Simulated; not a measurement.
With PBE (plane waves, PAW), MoN in the NiAs type structure (P6_3/mmc) relaxes to a = 2.860 Å, c = 5.683 Å. Mo has 6 nearest neighbours from 2.18 Å (octahedral); N has 6 nearest neighbours from 2.18 Å (trigonal prismatic). Its formation energy from the elements is -0.38 eV/atom, with no fitted shifts.

Electronic character: metallic (no gap).

An equation-of-state fit gives a bulk modulus of 346 GPa.

The workflow started from a Materials Project entry (that database holds measured and hypothetical structures alike); the Crystallography Open Database copy checked does not list it. COD files the formula under space group No. 186, so this cell is another polymorph or a model. Its standing as an ambient phase is unchecked. Symmetry was held in the PBE relaxation; whether a distortion lowers the energy is not shown. No spin polarisation was allowed. The references are the lowest solids computed at this level, not always the standard phases (solids in place of the gases). Scalar-relativistic: spin–orbit coupling is off unless named, which matters more the heavier the elements.

Potentials: the later of the program's two PAW sets.
